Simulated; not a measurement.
Y2CTe2:
```xyz
5
Lattice="3.6425 0.0000 0.0000 -1.8213 3.1545 0.0000 0.0000 0.0000 41.0000" Properties=species:S:1:pos:R:3 pbc="T T F"
Te     0.0000     2.1030    16.7371
Y      1.8213     1.0515    19.1464
C      0.0000     0.0000    20.5000
Y      0.0000     2.1030    21.8536
Te     1.8213     1.0515    24.2629
```
Free-standing layer in the xy plane with vacuum along z and no interaction between images.

Relaxed with PBE.

Q: All from plane-wave PAW PBE, unless another level is named. Give the dynamical stability at Γ.

A: no clearly imaginary mode.

Q: Predict the highest zone-centre frequency.

A: 473 cm⁻¹.

Space group P-3m1 (M2XT2 MXene (fcc sites)-type). The layer was typed in or built on a layer type; whether it exists free-standing was not checked. Symmetry was held in the PBE relaxation. The run is not spin-polarised. As this level gives no gap, phonon frequencies hold no LO–TO term and depend on the k-mesh and smearing (Fermi–Dirac, 0.1 eV here). Spin–orbit coupling is left out wherever it is not named.

Potentials: the later of the program's two PAW sets.
